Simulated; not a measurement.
With HSE06 in a plane-wave PAW code, InN in the rock salt structure (Fm-3m) relaxes to a = 4.638 Å. In has 6 nearest neighbours from 2.32 Å (octahedral); N has 6 nearest neighbours from 2.32 Å (octahedral).

It is gapped at this level: 1.05 eV (indirect). The valence maximum lies at L and the conduction minimum at Γ.

The bulk modulus is 192 GPa. Bader charges are In +1.67, N -1.67 e.

This is a known high-pressure phase of the composition, computed here at zero pressure and temperature. The cell was relaxed with HSE06 under the symmetry of its start; whether a distortion lowers the energy is not shown. The hybrid was solved on a coarse mesh, the path and, where they were found, the r²SCAN edge points; its band edges are the extreme levels among these. Spin–orbit coupling is left out wherever it is not named.

Potentials: the later of the program's two PAW sets.
